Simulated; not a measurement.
The relaxed structure here is a generated cell of Co: the first start was made by placing the elements on the sites of a structure type, and the end was not matched to a known phase here, so it may be hypothetical. Known forms of Co include space group No. 194.

The end point of a relaxation of Co. Level of theory: PBE (plane waves to 420 eV, PAW, scalar-relativistic).

```cif
data_Co3
_chemical_formula_sum 'Co3'
_space_group_name_H-M_alt 'P 1'
_space_group_IT_number 1
_cell_length_a 3.96212
_cell_length_b 3.96212
_cell_length_c 2.44010
_cell_angle_alpha 90.000
_cell_angle_beta 90.000
_cell_angle_gamma 120.000
loop_
_space_group_symop_operation_xyz
  'x, y, z'
loop_
_atom_site_label
_atom_site_type_symbol
_atom_site_fract_x
_atom_site_fract_y
_atom_site_fract_z
_atom_site_occupancy
Co1 Co 0.00000 0.00000 0.00000 1
Co2 Co 0.33333 0.66667 0.50000 1
Co3 Co 0.66667 0.33333 0.50000 1
```

Q: Find the space group and the Wyckoff positions (tolerance 0.01 Å).

A: Space group P6/mmm (No. 191); a = b = 3.962 Å, c = 2.440 Å, α = β = 90.00°, γ = 120.00°

| atom | site | symmetry | x | y | z |
|---|---|---|---|---|---|
| Co | 1a | 6/mmm | 0.0000 | 0.0000 | 0.0000 |
| Co | 2d | -6m2 | 0.3333 | 0.6667 | 0.5000 |

Q: Give the shortest distances between elements (the closest pairs, up to four, under 3.6 Å).

A: Co–Co 2.29 Å.

The volume per atom comes out as 11.06 Å³, the band gap is no gap (metallic) and the density of states at the Fermi level is about 0.68 states/eV/atom (0.05 eV Fermi–Dirac broadening, 14×14×19 k-mesh). The magnetic moment comes out as net 1.66 μB/atom, ferromagnetic.

Spin state reached: ferromagnetic (net 1.66 μB/atom), from parallel starting moments; other spin orders were not run from this start.

The run could not lose the symmetry of its start; a randomly shaken copy of 6 atoms returns to this structure.

All atoms sit on sites fixed by symmetry, so only the cell could relax.
